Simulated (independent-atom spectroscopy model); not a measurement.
**Angle-resolved photoemission from 6.5 nm Ni on Si**

Calculated: angle-resolved photoelectron peak ratio of a uniform film on a substrate, with effective attenuation lengths from TPP-2M inelastic mean free paths (nominal band gaps) corrected for elastic scattering by the single-scattering albedo, Dirac-Hartree-Slater cross sections, magic-angle geometry in the dipole approximation. Angles are from the surface normal. Film Ni (8.88 g/cm³) on Si (2.33 g/cm³), photon energy 5414.7 eV, peaks Ni 2s (film) and Si 1s (substrate).

Attenuation lengths: 4.46 nm for the film peak in the film, 3.70 nm for the substrate peak in the film and 6.42 nm in the substrate.

The ratio is R = R∞·[1 − exp(−d/(L_f cos θ))]/exp(−d/(L_s cos θ)), with L_f and L_s the first two lengths and R∞ = 0.8323 the ratio of the bulk signals, which holds the third.

```
emission angle (°)  film/substrate ratio
                 0                  3.70
                10                  3.83
                20                  4.26
                30                  5.16
                40                  7.02
                45                  8.72
                50                  11.5
                55                  16.4
```
